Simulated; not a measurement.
## Property card for VSi

VSi:
```xyz
4
Lattice="0.0000 2.9601 2.9601 2.9601 0.0000 2.9601 2.9601 2.9601 0.0000" Properties=species:S:1:pos:R:3 pbc="T T T"
V      0.0000     0.0000     0.0000
Si     1.4800     1.4800     1.4800
V      2.9601     2.9601     2.9601
Si     4.4401     4.4401     4.4401
```
The run is spin-polarised; directions of the spins, atom by atom: ↑ 0 ↓ 0.

Space group Pm-3m (No. 221), CsCl type; conventional cell a = 2.960 Å, b = 2.960 Å, c = 2.960 Å, α = 90.00°, β = 90.00°, γ = 90.00°.

Method: the unnamed program at the PBEsol level (PAW). Structure relaxed to zero pressure with the same functional. Other levels are named where they apply.

**Cell and energy**

* **Volume per atom**: 12.97 Å³
* **Density**: 5.06 g/cm³
* **Formation energy from the elements (no fitted shifts)**: -0.21 eV/atom

**Electronic structure**

- Electronic character: metallic (no gap)
- Density of states at the Fermi level: 0.55 states/eV per atom (mean over ±0.08 eV)

**Magnetism**

Magnetic order: antiferromagnetic
Net moment: 0.00 μB per atom

**Mechanics**

Bulk modulus (Birch–Murnaghan fit): 147 GPa
Pressure derivative B′: 3.0
Mechanical stability: unstable (C has a negative eigenvalue)

The cell is a constructed one: a structure type filled with these elements; neither database checked (COD, Materials Project) lists it. Whether it is the stable phase at ambient conditions was not checked. The cell was relaxed with PBEsol under the symmetry of its start, as lowered by the spin order. The final state is antiferromagnetic, chosen from 3 collinear starts compared on coarse meshes (ties went to the first, and starts can fall back to one state), not a proven ground state. Point labels and valley counts follow the cell and symmetry of the run, lower than the named group. On the denser mesh and wider smearing of the elastic run this cell carries a stress of 0.6 GPa. The references are the lowest solids computed at this level, not always the standard phases.

Potentials: the earlier of the program's two PAW sets. The files were generated under PBE; for other functionals the program regenerates the frozen cores, and for LDA and PBEsol the local potential too.
